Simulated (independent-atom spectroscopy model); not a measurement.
Model calculation of the refractive index n = 1 − δ + i β from Henke atomic scattering factors, independent atoms; the tables cover 30 eV to 30 keV.

The intended calculation: Mg₃Sc, density 2.13 g/cm³, photon energy 1486.7 eV.

Question: This was typed. What does the program do?

```yaml
formula: Mg3Sc
density: 2130   # g/cm3
photon_energy: 1486.7   # eV
```

Answer: It runs and returns δ = 1.766e-01, β = 4.902e-02. The density was typed in kg/m³, 1000 times too large, and δ and β scale with it. The sound input gives δ = 1.766e-04 and β = 4.902e-05.
